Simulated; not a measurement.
# Computed properties of BN

BN:
```xyz
4
Lattice="2.5056 0.0000 0.0000 -1.2528 2.1699 0.0000 0.0000 0.0000 6.6574" Properties=species:S:1:pos:R:3 pbc="T T T"
B      0.0000     0.0000     4.9931
B      0.0000     0.0000     1.6644
N      1.2528     0.7233     1.6644
N      0.0000     1.4466     4.9931
```

Space group P6_3/mmc (No. 194); conventional cell a = 2.506 Å, b = 2.506 Å, c = 6.657 Å, α = 90.00°, β = 90.00°, γ = 120.00°.

Method: the unnamed program at the PBE+D3(BJ) level (PAW). Geometry: relaxed at this level of theory. Other levels are named where they apply.

Cell and energy:

```
Property                                                       Value
-----------------------------------------------------  -------------
Volume per atom                                              9.05 Å³
Density                                                   2.28 g/cm³
Formation energy from the elements (no fitted shifts)  -1.24 eV/atom
```

Electronic structure:

```
Item                                                                                                         Result
-----------------------  ------------------------------------------------------------------------------------------
Band gap                                                                      3.63 eV (smallest direct gap 3.64 eV)
Valence-band maximum     off the standard path, at k = (0.312, 0.333, 0.000) in fractions of the reciprocal vectors
Conduction-band minimum                                                                 at K (2 equivalent valleys)
Electron effective mass                                                      0.48, 0.48, 0.79 mₑ (principal values)
```

Mechanics:

```
Quantity                               Value
----------------------------------  --------
Bulk modulus (Birch–Murnaghan fit)  27.0 GPa
Pressure derivative B′                  11.1
```

The start of the workflow was typed in or built on a structure type. Its sites differ from those of the usual phase in this space group: another stacking or structure type. The PBE+D3(BJ) relaxation kept the symmetry of its start; whether a distortion lowers the energy is not shown. The volume moved by 54 % from the start of the relaxation. The references are the lowest solids computed at this level, not always the standard phases (solids in place of the gases).

Potentials: the later of the program's two PAW sets.
